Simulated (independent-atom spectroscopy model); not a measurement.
X-ray reflectivity of SrTiO₃ / InP

Calculated: specular X-ray reflectivity by Parratt recursion with Névot-Croce roughness and Henke factors; no beam divergence or background; θ is the grazing angle of incidence, not 2θ. Photon energy 17479.3 eV; layers from the top.

```tsv
layer	density (g/cm³)	thickness (nm)	roughness of its top (nm)
SrTiO₃	4.59	2.35	0.78
InP	4.81	substrate	0.77
```

(θ (°), log₁₀ R): (0.100, -0.03), (0.150, -0.81), (0.200, -1.72), (0.250, -2.27), (0.300, -2.71), (0.350, -3.09), (0.400, -3.42), (0.450, -3.74), (0.500, -4.04), (0.550, -4.34), (0.600, -4.63), (0.650, -4.92), (0.700, -5.22), (0.750, -5.53), (0.800, -5.84), (0.850, -6.17), (0.900, -6.49), (0.950, -6.83), (1.000, -7.18), (1.050, -7.53), (1.100, -7.89), (1.150, -8.25), (1.200, -8.62), (1.250, -8.99)

The reflectivity stays below one half from 0.15° on. Away from its ends the grid shows no minima deeper than 0.02 in log₁₀ R, and log₁₀ R is -9.0 at 1.25°.
